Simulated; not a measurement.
Sb₂S₃ in space group Pnma (No. 62; Pearson symbol oP20) under volume change, DFT-r²SCAN+D4 with PAW potentials, shape and atoms relaxed at each volume.

```tsv
V (Å³/atom)	E − E(relaxed) (meV/atom)	P (GPa)	gap on the k-mesh (eV)
22.652	(withheld)	(withheld)	(withheld)
23.399	7.9	1.88	1.41
24.145	1.8	0.81	1.49
24.892	0.0	0.00	1.53
25.639	(withheld)	(withheld)	(withheld)
26.386	5.3	-1.02	1.61
27.132	10.8	-1.32	1.64
```

Question: Complete the blanks.

Answer: 
- 25.639, E − E(relaxed) (meV/atom): 1.5
- 25.639, P (GPa): -0.60
- 25.639, gap on the k-mesh (eV): 1.57
- 22.652, E − E(relaxed) (meV/atom): 19.8
- 22.652, P (GPa): 3.26
- 22.652, gap on the k-mesh (eV): 1.26

Question: What does a third-order Birch–Murnaghan fit give for V₀, B₀ and B′?

Answer: V₀ = 24.90 Å³/atom, B₀ = 23.0 GPa, B′ = 8.9.

The r²SCAN+D4 relaxation kept the symmetry of its start. Scalar-relativistic: spin–orbit coupling is off unless named, which matters more the heavier the elements.

Potentials: the later of the program's two PAW sets.
